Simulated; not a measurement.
MgF$_{2}$ (rutile, space group No. 136) at seven volumes, the unnamed program at the r²SCAN level (PAW), shape and atoms relaxed at each. One row is withheld.

| V (Å³/atom) | P (GPa) | gap on the k-mesh (eV) |
|---|---|---|
| 9.872 | 12.12 | 8.76 |
| 10.197 | 7.40 | 8.51 |
| 10.522 | ? | ? |
| 10.848 | -0.02 | 8.07 |
| 11.173 | -2.91 | 7.87 |
| 11.499 | -5.35 | 7.68 |
| 11.824 | -7.39 | 7.50 |

Problem. Fit the shown pressures and predict the withheld one.

Solution. P = (3/2)B₀(x^(7/2) − x^(5/2))[1 + (3/4)(B′ − 4)(x − 1)] with x = (V₀/V)^(2/3). Least squares on the six rows gives V₀ = 10.845 Å³/atom, B₀ = 104 GPa, B′ = 4.53. At V = 10.522, x = 1.0204 and P = 3.37 GPa. The run itself gave 3.39 GPa.

Problem. Do the same for the gap.

Solution. A parabola in y = ln(V/V₀) gives E_g = 8.07 + (-6.9)y + (4)y² eV; at y = -0.0302 that is 8.28 eV. The run gave 8.28 eV.

Space group P4_2/mnm (rutile). The r²SCAN relaxation kept the symmetry of its start.

Potentials: the later of the program's two PAW sets.
